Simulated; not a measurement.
According to r²SCAN (plane waves, PAW), TiSnS in the tetragonal phase (P4/nmm; Ti on 2c, Sn on 2a, S on 2c) relaxes to a = 3.838 Å, c = 7.807 Å. Against the elements it lies at -57 kJ/mol of atoms, with no fitted shifts.

Electronic character: metallic (no gap). The magnetic state found is ferromagnetic. The net moment is 0.10 μB per atom.

Bader charges are Ti +1.53, Sn -0.36, S -1.18 e.

The start of the workflow was typed in or built on a structure type; neither database checked (COD, Materials Project) lists it. Whether it is the stable phase at ambient conditions was not checked. The cell was relaxed with r²SCAN under the symmetry of its start; its stability against distortions is not shown here. The final state is ferromagnetic, the only order run, not a proven ground state. Other orbital occupations within this spin state were not tried. No Hubbard U is applied. The compound may be a true metal, but semilocal functionals without U, or a wrong spin order, can also close a gap. The references are the lowest solids computed at this level, not always the standard phases. Spin–orbit coupling is left out wherever it is not named.

Potentials: the earlier of the program's two PAW sets. The files were generated under PBE; for other functionals the program regenerates the frozen cores, and for LDA and PBEsol the local potential too.
